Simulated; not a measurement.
The relaxed structure here is a generated cell of InP: the first start was made by placing the elements on the sites of a structure type, and the end was not matched to a known phase here, so it may be hypothetical. Known forms of InP include space group No. 216.

One stationary structure of InP. Computed with PBEsol (plane waves to 420 eV, PAW, scalar-relativistic).

```cif
data_In4P4
_chemical_formula_sum 'In4 P4'
_space_group_name_H-M_alt 'P 1'
_space_group_IT_number 1
_cell_length_a 5.32598
_cell_length_b 5.32598
_cell_length_c 7.31888
_cell_angle_alpha 90.000
_cell_angle_beta 90.000
_cell_angle_gamma 90.000
loop_
_space_group_symop_operation_xyz
  'x, y, z'
loop_
_atom_site_label
_atom_site_type_symbol
_atom_site_fract_x
_atom_site_fract_y
_atom_site_fract_z
_atom_site_occupancy
In1 In 0.75000 0.75000 0.25000 1
In2 In 0.25000 0.25000 0.25000 1
In3 In 0.25000 0.75000 0.75000 1
In4 In 0.75000 0.25000 0.75000 1
P1 P 0.00000 0.50000 0.53160 1
P2 P 0.50000 0.00000 0.46840 1
P3 P 0.00000 0.50000 0.03160 1
P4 P 0.50000 0.00000 0.96840 1
```

Task: Find the space group and the Wyckoff positions (tolerance 0.01 Å).

Result: Space group P4₂/ncm, origin choice 1 (No. 138); a = b = 5.3260 Å, c = 7.3189 Å, α = β = γ = 90.00°

```json
[
 {"atom": "In", "site": "4c", "symmetry": "..2/m", "x": "0.2500", "y": "0.2500", "z": "0.2500"},
 {"atom": "P", "site": "4e", "symmetry": "2.mm", "x": "0.0000", "y": "0.5000", "z": "0.0316"}
]
```

Task: Give the shortest distances between elements (the closest pairs, up to four, under 3.6 Å).

Result: In–P 2.47 Å.

```json
{
  "volume_per_atom": "25.95 Å³",
  "band_gap": "zero (metallic)",
  "Density of states at the Fermi level": "about 0.27 states/eV/atom (0.05 eV Fermi–Dirac broadening, 9×9×7 k-mesh)"
}
```

No spin polarisation in the result.

The run could not lose the symmetry of its start, so the end can be a saddle point.

It was reached from a disturbed copy of a P4₂/mmc (No. 131) cell, against which it lies -0.01 eV/atom.
